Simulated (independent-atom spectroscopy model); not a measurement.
# X-ray reflectivity of Ta / Si

Simulated: specular X-ray reflectivity by Parratt recursion with Névot-Croce roughness and Henke factors; no beam divergence or background; θ is the grazing angle of incidence, not 2θ. Photon energy 8047.8 eV; layers from the top.

```
layer  density (g/cm³)  thickness (nm)  roughness of its top (nm)
   Ta            15.67            6.99                       0.97
   Si             2.33       substrate                       0.73
```

```
θ (°)  log₁₀ R
  0.1    -0.02
 0.15    -0.03
  0.2    -0.04
 0.25    -0.06
  0.3    -0.09
 0.35    -0.13
  0.4    -0.18
 0.45    -0.27
  0.5    -0.39
 0.55    -0.58
  0.6    -0.84
 0.65    -1.20
  0.7    -1.68
 0.75    -2.42
  0.8    -4.08
 0.85    -2.97
  0.9    -2.57
 0.95    -2.45
    1    -2.46
 1.05    -2.56
  1.1    -2.72
 1.15    -2.96
  1.2    -3.26
 1.25    -3.67
  1.3    -4.24
 1.35    -4.82
  1.4    -4.61
 1.45    -4.34
  1.5    -4.22
 1.55    -4.20
  1.6    -4.26
 1.65    -4.38
  1.7    -4.55
 1.75    -4.76
  1.8    -5.02
 1.85    -5.31
  1.9    -5.59
 1.95    -5.78
    2    -5.86
 2.05    -5.89
  2.1    -5.92
 2.15    -5.98
  2.2    -6.08
 2.25    -6.21
  2.3    -6.37
 2.35    -6.55
  2.4    -6.75
 2.45    -6.95
  2.5    -7.14
 2.55    -7.31
  2.6    -7.46
 2.65    -7.59
  2.7    -7.72
 2.75    -7.85
  2.8    -7.99
 2.85    -8.15
  2.9    -8.31
 2.95    -8.49
    3    -8.67
 3.05    -8.86
```

The reflectivity stays below one half from 0.5° on. Away from its ends the grid shows 2 minima deeper than 0.02 in log₁₀ R, and log₁₀ R is -8.9 at 3.05°.
